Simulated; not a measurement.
MoSi₂ (MoSi2 type, space group I4/mmm)

```
CELL_PARAMETERS angstrom
     -1.60850     1.60850     3.93661
      1.60850    -1.60850     3.93661
      1.60850     1.60850    -3.93661
ATOMIC_POSITIONS crystal
  Mo 0.00000 0.00000 0.00000
  Si 0.33511 0.33511 0.00000
  Si 0.66489 0.66489 0.00000
```

In this cell atom 1 (Mo, nearest neighbour Si at 2.619 Å; its periodic images, 3.2 Å or more away, move with it) is moved by u·(1.000, 0.000, 0.000) + v·(0.000, 0.000, 1.000); the rest is frozen.

The numbers are results of PBE (plane waves to 420 eV, PAW, scalar-relativistic), not measurements. k mesh 16×16×16 (Γ-centred), Fermi-Dirac smearing 0.05 eV. With partly filled bands, energies and forces of such displacements shift with the k mesh and the smearing. Fu and Fv are the components of the force on the atom. MoSi2 is run without spin polarisation. MoSi2 was relaxed with its symmetry unable to fall. The PAW data are the program's earlier set.

Q: Give the computed Fv (eV/Å) at all points of the grid u = -0.390, -0.195, 0.000, 0.195, 0.390 by v = -0.390, -0.195, 0.000, 0.195, 0.390.

A: Fv (eV/Å), with u across and v down:

```
v \ u   -0.390  -0.195  0.000  0.195  0.390
------  ------  ------  -----  -----  -----
-0.390    6.56    5.97   5.77   5.97   6.56
-0.195    3.02    2.64   2.53   2.64   3.02
0.000     0.00    0.00   0.00   0.00   0.00
0.195    -3.02   -2.64  -2.53  -2.64  -3.02
0.390    -6.56   -5.97  -5.77  -5.97  -6.56
```

(For displaced atoms, the force is minus the slope of the energy, and its curvature is a force constant, which sets phonon frequencies.)
